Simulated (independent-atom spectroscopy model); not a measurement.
## X-ray reflectivity of BaTiO₃ / Si

Model calculation of the specular X-ray reflectivity by Parratt recursion with Névot-Croce roughness and Henke factors; no beam divergence or background; θ is the grazing angle of incidence, not 2θ. Photon energy 8047.8 eV; layers from the top.

| layer | density (g/cm³) | thickness (nm) | roughness of its top (nm) |
| --- | --- | --- | --- |
| BaTiO₃ | 5.52 | 25.9 | 0.81 |
| Si | 2.33 | substrate | 0.54 |

(θ (°), log₁₀ R): (0.090, -0.03), (0.130, -0.04), (0.170, -0.06), (0.210, -0.08), (0.250, -0.12), (0.290, -0.20), (0.330, -0.51), (0.370, -1.18), (0.410, -1.13), (0.450, -1.77), (0.490, -1.93), (0.530, -1.75), (0.570, -2.18), (0.610, -2.82), (0.650, -2.35), (0.690, -2.39), (0.730, -2.99), (0.770, -3.31), (0.810, -2.82), (0.850, -2.91), (0.890, -3.60), (0.930, -3.80), (0.970, -3.27), (1.010, -3.36), (1.050, -4.07), (1.090, -4.36), (1.130, -3.72), (1.170, -3.76), (1.210, -4.42), (1.250, -5.03), (1.290, -4.16), (1.330, -4.14), (1.370, -4.70), (1.410, -5.93), (1.450, -4.62), (1.490, -4.51), (1.530, -4.96), (1.570, -7.11), (1.610, -5.10), (1.650, -4.89)

The reflectivity stays below one half from 0.33° on. Away from its ends the grid shows 9 minima deeper than 0.02 in log₁₀ R, and log₁₀ R is -4.9 at 1.65°.
